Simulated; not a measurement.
CaO (CsCl type), relaxed with r²SCAN (plane waves, PAW): a = b = c = 2.9032 Å, α = β = γ = 90.00°.

* **gap (eV)**: 3.27
* **ΔH_f (eV/atom)**: -2.72
* **B₀ by P(V) fit (GPa)**: 122

Q: The same phase is relaxed and computed with PBEsol in the same code. What are the cell and these values now?

A: a = b = c = 2.8881 Å, α = β = γ = 90.00°.

gap (eV): 2.69
ΔH_f (eV/atom): -2.55
B₀ by P(V) fit (GPa): 118

Not the usual ambient phase: CaO, CsCl type. Unstable at this level: CaO, CsCl type with r²SCAN; CaO, CsCl type with PBEsol. All cells were relaxed under the symmetry of their starts (and spin orders); stability against distortions was not tested throughout.

Potentials: the earlier of the program's two PAW sets. The files were generated under PBE; for other functionals the program regenerates the frozen cores, and for LDA and PBEsol the local potential too.

The program is a plane-wave DFT code.

Formation energies count from the lowest solids of the elements computed at the same level, not from gases.
